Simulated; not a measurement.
# Ge3H2 as a free-standing sheet: computed properties

Ge3H2:
```
CELL_PARAMETERS angstrom
      4.06608     0.00000     0.00000
      0.00000     5.74467     0.00000
      0.00000     0.00000    39.00000
ATOMIC_POSITIONS crystal
  Ge 0.75000 0.87861 0.44904
  Ge 0.25000 0.12139 0.44904
  Ge 0.25000 0.37566 0.50000
  Ge 0.75000 0.62434 0.50000
  Ge 0.75000 0.87861 0.55096
  Ge 0.25000 0.12139 0.55096
  H  0.75000 0.72320 0.41637
  H  0.25000 0.27680 0.41637
  H  0.75000 0.72320 0.58363
  H  0.25000 0.27680 0.58363
```
Free-standing layer in the xy plane with vacuum along z and no interaction between images.

Method: PBE (plane waves, PAW). Lattice and atoms are relaxed at this level; other levels are named.

Structure:

- In-plane lattice = a = 4.066 Å, b = 5.745 Å
- Distance between the outermost nuclei = 6.52 Å

Electronic structure:

* **Band gap**: 1.08 eV (indirect)
* **Valence-band maximum**: at Γ
* **Conduction-band minimum**: at Y
* **Ionisation potential (Kohn–Sham)**: 4.60 eV
* **Electron affinity (Kohn–Sham)**: 3.52 eV
* **Electron effective mass, in the valley at Y**: 0.089 along x, 0.28 along y (mₑ)
* **Hole effective mass, in the valley at Γ**: 0.072 along x, 0.48 along y (mₑ)
* **Electron effective mass with spin–orbit coupling, in the valley at Y**: 0.089 along x, 0.28 along y (mₑ)
* **Hole effective mass with spin–orbit coupling, in the valley at Γ**: 0.072 along x, 0.48 along y (mₑ)
* **Gap with spin–orbit coupling**: 1.07 eV

Space group Pmma (H-ended (110) sheet of 3 planes). The layer was typed in or built on a layer type; whether it exists free-standing was not checked. The PBE relaxation kept the symmetry of its start; whether a distortion lowers the energy is not shown. Spin–orbit coupling is left out wherever it is not named.

Potentials: the later of the program's two PAW sets.
